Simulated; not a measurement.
Relaxed-ion elastic tensor of Mg in space group P6/mmm (No. 191; Mg on 1a, Mg on 2d) in GPa (Voigt order), plane-wave PAW PBEsol; density 1.77 g/cm³, 22.79 Å³ per atom.

|  | 1 | 2 | 3 | 4 | 5 | 6 |
|---|---|---|---|---|---|---|
| 1 | 63.1 | 31.9 | 13.1 | 0.0 | 0.0 | 0.0 |
| 2 | 31.9 | 63.1 | 13.1 | 0.0 | 0.0 | 0.0 |
| 3 | 13.1 | 13.1 | 77.0 | 0.0 | 0.0 | 0.0 |
| 4 | 0.0 | 0.0 | 0.0 | 6.0 | 0.0 | 0.0 |
| 5 | 0.0 | 0.0 | 0.0 | 0.0 | 6.0 | 0.0 |
| 6 | 0.0 | 0.0 | 0.0 | 0.0 | 0.0 | 15.6 |

Task: Is the crystal mechanically stable?

Result: Yes: the smallest eigenvalue of C is 6.0 GPa.

Task: Work out the Voigt, Reuss and Hill averages.

Result: K_V = 35.5, K_R = 35.5, K_H = 35.5; G_V = 15.2, G_R = 10.2, G_H = 12.7 GPa.

Task: Give Young's modulus, Poisson's ratio, Pugh's ratio and the universal anisotropy index.

Result: E = 9KG/(3K + G) = 34.0 GPa; ν = 0.34; K/G = 2.80 (ductile by the Pugh limit of 1.75); A_U = 5G_V/G_R + K_V/K_R − 6 = 2.46.

Task: Estimate the sound speeds and the Debye temperature.

Result: v_l = √((K + 4G/3)/ρ) = 5440 m/s, v_t = √(G/ρ) = 2680 m/s, mean 3010 m/s; Θ = (h/k)(3n/4πV)^(1/3) v_m = 316 K.

Task: Solve the Christoffel equation for the three sound speeds along x, y, z.

Result: Eigenvalues of C_ijkl n_j n_l equal ρv². In km/s, slowest first: x 1.84, 2.97, 5.97; y 1.84, 2.97, 5.97; z 1.84, 1.84, 6.59.

Task: How much does each axis shrink under pressure?

Result: Linear compressibilities β_i = Σ_j S_ij (j = 1 to 3): x 9.2, y 9.2, z 9.9 per TPa.

The cell is a constructed one: a structure type filled with these elements; the Crystallography Open Database copy checked does not list it. It is not the phase usual at ambient conditions (space group No. 194). The PBEsol relaxation kept the symmetry of its start. At this level the phase is dynamically unstable (imaginary phonons). As this level gives no gap, shear constants depend on the k-mesh and smearing (Fermi–Dirac, 0.1 eV here).

Potentials: the earlier of the program's two PAW sets. The files were generated under PBE; for other functionals the program regenerates the frozen cores, and for LDA and PBEsol the local potential too.
